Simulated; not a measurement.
Given:

LaSb:
```cif
data_LaSb
_chemical_formula_sum 'La1 Sb1'
_space_group_name_H-M_alt 'P 1'
_space_group_IT_number 1
_cell_length_a 4.63092
_cell_length_b 4.63092
_cell_length_c 4.63092
_cell_angle_alpha 60.000
_cell_angle_beta 60.000
_cell_angle_gamma 60.000
loop_
_space_group_symop_operation_xyz
  'x, y, z'
loop_
_atom_site_label
_atom_site_type_symbol
_atom_site_fract_x
_atom_site_fract_y
_atom_site_fract_z
_atom_site_occupancy
La1 La 0.00000 0.00000 0.00000 1
Sb1 Sb 0.50000 0.50000 0.50000 1
```

This is the PBE-relaxed structure.

**Question.** All from DFT-PBE with PAW potentials, unless another level is named. Predict the electronic character.

**Answer.** metallic (no gap).

**Question.** Predict the formation energy from the elements (no fitted shifts).

**Answer.** -1.28 eV/atom.

Space group Fm-3m (rock salt). The workflow started from an entry of the Crystallography Open Database (COD). Whether it is the stable phase at ambient conditions was not checked. The PBE relaxation kept the symmetry of its start; whether a distortion lowers the energy is not shown. The references are the lowest solids computed at this level, not always the standard phases. Spin–orbit coupling is left out wherever it is not named.

Potentials: the later of the program's two PAW sets.
